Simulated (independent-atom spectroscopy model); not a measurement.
Calculated thin-foil intensities (RBEB ionisation, xraylib yields and rates) for an ideal detector. Only a fixed set of main lines is modelled (Kα, Kβ; from Sc Lℓ, Lη, Lα, Lβ1-4,6,15, Lγ1-3; from Gd Mα and Mβ, which are rough), and Siegbahn partners within 80 eV are merged at their weighted mean. Lines under 0.5 % are left out. Conditions: 120 keV beam, spectrum up to 20 keV.

Q: Which composition gives this spectrum?

```
energy (keV)  relative intensity
       0.277                56.5
       1.239                69.0
       1.272                26.8
       5.546                 4.2
       6.269               100.0
       6.284                 1.2
       6.940                 8.5
       6.977                44.0
       7.097                12.0
       7.116                0.98
       7.367                16.9
       8.105                 7.7
       8.413                 5.0
```

In this model the signal per atom, relative to the largest, is 0.452 for the peak at 0.277, 1.00 for the peak at 6.269.

A. Tb₂C
B. Tb₂C₅
C. TbC₂
D. Tb₄C₅

A: D. Assignments: 0.277 C Kα1,2, 1.239 Tb Mα1,2, 1.272 Tb Mβ, 5.546 Tb Lℓ, 6.269 Tb Lα1,2, 6.284 Tb Lη, 6.940 Tb Lβ4, 6.977 Tb Lβ1, 7.097 Tb Lβ3, 7.116 Tb Lβ6, 7.367 Tb Lβ2,15, 8.105 Tb Lγ1, 8.413 Tb Lγ2,3. Intensity over signal per atom gives C 56.5/0.452 ≈ 120, Tb 100.0/1.00 ≈ 100, in the ratio 5 : 4.
